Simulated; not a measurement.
Question: BaClF in space group P4/nmm (No. 129; Cl on 2c, F on 2a, Ba on 2c) is relaxed with the unnamed program at the PBE level (PAW). What lattice parameters of the conventional cell result?

Answer: a = 4.432 Å, c = 7.327 Å.

Question: Give the free coordinates with the occupied sites.

Answer: In one choice of origin and axes:

| atom | site | symmetry | x | y | z |
|---|---|---|---|---|---|
| Cl | 2c | 4mm | 0.0000 | 0.5000 | 0.3531 |
| F | 2a | -4m2 | 0.0000 | 0.0000 | 0.0000 |
| Ba | 2c | 4mm | 0.5000 | 0.0000 | 0.2042 |

Question: Is it a metal or does it have a gap at this level?

Answer: A gap of 5.44 eV, direct.

The workflow started from an entry of the Crystallography Open Database (COD). Whether it is the stable phase at ambient conditions was not checked. The cell was relaxed with PBE under the symmetry of its start; whether a distortion lowers the energy is not shown. Scalar-relativistic: spin–orbit coupling is off unless named, which matters more the heavier the elements.

Potentials: the later of the program's two PAW sets.
